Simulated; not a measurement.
With DFT-r²SCAN with PAW potentials, TiGe2 in the orthorhombic phase (Fddd; Ti on 8b, Ge on 16f) relaxes to a = 5.038 Å, b = 8.624 Å, c = 8.741 Å. Its formation energy from the elements is -0.40 eV/atom, with no fitted shifts.

Electronic character: metallic (no gap).

Bader charges are Ti +1.27, Ge -0.63 e.

The workflow started from a Materials Project entry (that database holds measured and hypothetical structures alike); the Crystallography Open Database files this formula in space group No. 70, but the cells were not matched. Its standing as an ambient phase is unchecked. The cell was relaxed with r²SCAN under the symmetry of its start; whether a distortion lowers the energy is not shown. The run is not spin-polarised. The references are the lowest solids computed at this level, not always the standard phases. Scalar-relativistic: spin–orbit coupling is off unless named, which matters more the heavier the elements.

Potentials: the later of the program's two PAW sets.
